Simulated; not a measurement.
MgSe (rock salt, Fm-3m), the unnamed program at the LDA level (PAW): ε∞ = 6.71, cell volume 39.18 Å³. Infrared-active transverse modes:

```csv
ω_TO (cm⁻¹),oscillator strength S_xx (e²/amu)
196.1,0.3137
```

### Question
Compute the static dielectric constant.

### Answer
Each mode adds (4.921e7/V) S/ω²: 10.24. So ε0 = 16.9.

### Question
What LO frequency does the Lyddane–Sachs–Teller relation give?

### Answer
ω_LO = ω_TO √(ε0/ε∞) = 312 cm⁻¹.

The cell was relaxed with LDA under the symmetry of its start; phonons on a q-mesh show no instability. Spin–orbit coupling is left out wherever it is not named.

Potentials: the later of the program's two PAW sets.
